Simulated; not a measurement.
Input:

Input:
```yaml
crystal:
  lattice:
    - [3.3815835742, 0.0, 0.0]
    - [-1.6907917871, 2.9285372803, 0.0]
    - [0.0, 0.0, 11.7392836383]
  atoms:
    - { symbol: Hf, position: [0.6666666667, 0.3333333333, 0.8995986804] }
    - { symbol: Hf, position: [0.3333333333, 0.6666666667, 0.1004013196] }
    - { symbol: Hf, position: [0.3333333333, 0.6666666667, 0.3995986804] }
    - { symbol: Hf, position: [0.6666666667, 0.3333333333, 0.6004013196] }
    - { symbol: S, position: [0.0, 0.0, 0.75] }
    - { symbol: S, position: [0.0, 0.0, 0.25] }
kpoints:
  mp_grid: { grid: [14, 14, 4] }
  band_path:
    path:
      - [[0.0, 0.0, 0.0], [0.5, 0.0, 0.0], [0.3333333333, 0.3333333333, 0.0], [0.0, 0.0, 0.0], [0.0, 0.0, 0.5], [0.5, 0.0, 0.5], [0.3333333333, 0.3333333333, 0.5], [0.0, 0.0, 0.5]]  # Γ-M-K-Γ-A-L-H-A
      - [[0.5, 0.0, 0.5], [0.5, 0.0, 0.0]]  # L-M
      - [[0.3333333333, 0.3333333333, 0.5], [0.3333333333, 0.3333333333, 0.0]]  # H-K
    npoints: 12
hamiltonian:
  xc: r2scan
  pseudopotentials: { kind: paw }
scf:
  n_extra_bands: 12
  convergence: { dr2_threshold: 0.0000000001 }
  occupations: { method: gaussian, width: 0.05 }
checkpoint: { write: metal.run }
output:
  forces: true
  stress: true
  eigenvalues: true
  cutoff_correction: 700 eV
  dos:
    e_range: [-15.0, 12.0]
    de: 0.05
    nscf_kmesh: { grid: [21, 21, 6] }
    projected: { site_lists: { cell: [Hf, S] } }
```

Output (shortened):

```
Pseudopotential: Hf, paw, valence charge 26
Pseudopotential: S, paw, valence charge 6
Functional definition: r2SCAN
Crystal: 6 atoms, lattice volume = 116.255 Å³
Basis set: ecut = 500 eV, 2935 PW (Γ), exchange–correlation on 100×100×360 points (64 copies of the dense FFT grid, shifted against one another)
Bands: 70, of which v1, the nominal top of the filled ones, is band 58 counted from 1 (57 counted from 0)
Symmetry: 24 space group operations
Space group: P63/mmc (ITA 194), of the structure as read, at distance tolerance 4.9e-5 Å
k-points: 72 of 784
SCF iter   1: F=—  HF=-64750.813470 eV  |F-HF|=—  |Δ(HF+E_count)|=         —  Δρ=9.06e-3  dr2=1.10e-1  dr2_τ=1.14e-1  ethr=1.77e-3  ⟨swp⟩=5.9  Hψ=16683  notcnv=0  defer=19
preconditioner: auto → Kerker (q_TF=auto, 2.727 Å⁻¹)
SCF iter   2: F=—  HF=-64750.899703 eV  |F-HF|=—  |Δ(HF+E_count)|=   8.62e-2  Δρ=5.32e-3  dr2=4.85e-2  dr2_τ=4.23e-3  ethr=9.49e-5  ⟨swp⟩=2.0  Hψ=10426  notcnv=0  defer=446
SCF iter   3: F=—  HF=-64750.898377 eV  |F-HF|=—  |Δ(HF+E_count)|=   1.33e-3  Δρ=4.03e-3  dr2=3.29e-2  dr2_τ=6.99e-4  ethr=4.18e-5  ⟨swp⟩=2.0  Hψ=6610  notcnv=0  defer=446
SCF iter   4: F=—  HF=-64750.899329 eV  |F-HF|=—  |Δ(HF+E_count)|=   9.52e-4  Δρ=9.43e-4  dr2=4.52e-3  dr2_τ=9.19e-5  ethr=2.84e-5  ⟨swp⟩=2.0  Hψ=8036  notcnv=0  defer=446
SCF iter   5: F=—  HF=-64750.898963 eV  |F-HF|=—  |Δ(HF+E_count)|=   3.66e-4  Δρ=3.61e-4  dr2=6.87e-4  dr2_τ=7.22e-6  ethr=3.90e-6  ⟨swp⟩=2.0  Hψ=5424  notcnv=0  defer=446
SCF iter   6: F=—  HF=-64750.898895 eV  |F-HF|=—  |Δ(HF+E_count)|=   6.79e-5  Δρ=9.96e-5  dr2=1.97e-5  dr2_τ=3.78e-7  ethr=5.92e-7  ⟨swp⟩=2.0  Hψ=7584  notcnv=0  defer=446
SCF iter   7: F=—  HF=-64750.898897 eV  |F-HF|=—  |Δ(HF+E_count)|=   1.92e-6  Δρ=3.02e-5  dr2=1.29e-6  dr2_τ=3.13e-8  ethr=1.70e-8  ⟨swp⟩=2.0  Hψ=8449  notcnv=0  defer=446
SCF iter   8: F=—  HF=-64750.898905 eV  |F-HF|=—  |Δ(HF+E_count)|=   8.09e-6  Δρ=8.62e-6  dr2=1.06e-7  dr2_τ=4.30e-9  ethr=1.11e-9  ⟨swp⟩=2.0  Hψ=8696  notcnv=0  defer=446
SCF iter  11: F=-64750.898905 eV  HF=-64750.898905 eV  |F-HF|=1.46e-11  |Δ(HF+E_count)|=  5.82e-11  Δρ=1.24e-7  dr2=1.64e-11  dr2_τ=3.33e-12  ethr=1.00e-12  ⟨swp⟩=9.4  Hψ=23066  notcnv=0
SCF 1 converged in 11 iterations: F = -64750.898905 eV  dr2 = 1.64e-11
NSCF: frozen V_eff on 111 k-points
NSCF: frozen V_eff on 192 k-points
SCF converged after 11 iterations
Free energy (F): -64750.898905 eV
Harris-Foulkes:  -64750.898905 eV  (|F-HF|=1.46e-11)
Internal energy: -64750.896184 eV  (E = F + TS)
E sigma→0 (E₀):  -64750.897545 eV
Entropy (-TS):   -0.002721 eV (-0.453 meV/atom)
Estimated correction to a cutoff of 700 eV: -0.005091 eV
Fermi energy:    18.487570 eV
--- Per-component energies (eV) ---
  E_band       = -6.131924
  E_kinetic    = 1912.205570
  E_local      = -22320.498378  (includes V_loc(G=0)·N_el)
  E_nonlocal   = -4939.695583
  E_hartree    = 10480.622849
  E_xc         = -1319.251774
  E_vxc        = -1364.403528  (∫ρ·V_xc dr)
  E_paw        = -29025.410432  (= ΣΔE_a)
  E_vpaw       = 5679.085645  (= ΣTr[D̂ρ^β])
  E_aug_tail   = -0.000002  (compensation charges beyond the density's cutoff)
  E_vtau       = 65.928593  (kinetic-family band-sum trace: ∫τ·v_τ [+ j·A + Jᵃ·Aᵃ] dr)
  E_ewald      = -19539.934989
  E_core_change = 1.066554  (= ΣΔE_core)
  E_smearing   = -0.002721  (= −TS)
  E_closure    =  0.000000  (closes the sum)
  Σ components = -64750.898905   (vs F -64750.898905, Δ=0.00e0)
  [band-id]    e_kinetic+e_local+e_nonlocal+2·e_hartree+e_vxc+e_vpaw+e_augmentation_tail+e_vtau = -6.131985   (vs E_band -6.131924, Δ=-6.04e-5)
--- Forces (eV/Å), atoms counted from 1 ---
  atom   1  Hf     0.00000000     0.00000000    -0.00007058
  atom   2  Hf     0.00000000     0.00000000     0.00007058
  atom   3  Hf     0.00000000     0.00000000    -0.00007058
  atom   4  Hf     0.00000000     0.00000000     0.00007058
  atom   5  S      0.00000000     0.00000000     0.00000000
  atom   6  S      0.00000000     0.00000000     0.00000000
  max |Σ_I F_I| component: 3.24e-17 eV/Å
--- Stress (GPa, compression-positive) ---
        0.000538       0.000000       0.000000
        0.000000       0.000538       0.000000
        0.000000       0.000000       0.001552
  P = ⅓ Tr σ = 0.0009 GPa (0.009 kbar)
--- Band table (eV; the first three rows and the last of 72) ---
  k-point 0: bands = ["-45.7367", "-45.7336", "-45.6878", "-45.6846", "-14.1204", "-14.0028", "-13.6597", "-13.5892", "-13.5892", "-13.5797", "-13.5797", "-13.5311", "-13.4884", "-13.4884", "-13.4787", "-13.4787", "2.1073", "2.2251", "5.8245", "5.8304", …
  k-point 1: bands = ["-45.7363", "-45.7341", "-45.6873", "-45.6850", "-14.1066", "-14.0249", "-13.6360", "-13.5879", "-13.5879", "-13.5812", "-13.5812", "-13.5465", "-13.4868", "-13.4868", "-13.4800", "-13.4800", "2.1241", "2.2074", "5.8256", "5.8317", …
  k-point 2: bands = ["-45.7352", "-45.7352", "-45.6861", "-45.6861", "-14.0696", "-14.0696", "-13.5875", "-13.5875", "-13.5847", "-13.5847", "-13.5847", "-13.5847", "-13.4833", "-13.4833", "-13.4833", "-13.4833", "2.1654", "2.1654", "5.8289", "5.8289", …
  k-point 71: bands = ["-45.6926", "-45.6926", "-45.6877", "-45.6877", "-13.9549", "-13.9549", "-13.9251", "-13.9251", "-13.8703", "-13.8703", "-13.6883", "-13.6883", "-13.6201", "-13.6201", "-13.5753", "-13.5753", "3.3927", "3.3927", "5.8401", "5.8401", …
```

Cost: around 3 core-minutes (rough) on shared cores.

Space group P6_3/mmc. The workflow started from a Materials Project entry (that database holds measured and hypothetical structures alike); the Crystallography Open Database copy checked does not list it. Whether it is the stable phase at ambient conditions was not checked. The r²SCAN relaxation kept the symmetry of its start; its stability against distortions is not shown here. The run is not spin-polarised. Spin–orbit coupling is left out wherever it is not named.

Potentials: the later of the program's two PAW sets.

The program is a plane-wave DFT code.
